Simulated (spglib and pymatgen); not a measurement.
CuRhO2: trigonal, a = 3.0859 Å, b = 3.0859 Å, c = 17.0653 Å, α = 90.00°, β = 90.00°, γ = 120.00°.

Give the spacings of the planes (112) and (001) and the angle between them.

d(112) = 1.518 Å, d(001) = 17.065 Å, angle between normals 79.8°; both lie in the zone [1 -1 0].

Compute d for (3 -1 -1) and (312) and their interplanar angle.

d(3 -1 -1) = 1.008 Å, d(312) = 0.738 Å, angle between normals 34.0°; both lie in the zone [-1 -9 6].

Give the spacings of the planes (0 -2 3) and (2 0 -1) and the angle between them.

d(0 -2 3) = 1.301 Å, d(2 0 -1) = 1.332 Å, angle between normals 120.2°; both lie in the zone [132].

The structure is the DFT-relaxed one (GGA, GGA+U or r2SCAN) of Materials Project entry mp-14116. (spglib and pymatgen; tolerance 0.01 Å.)
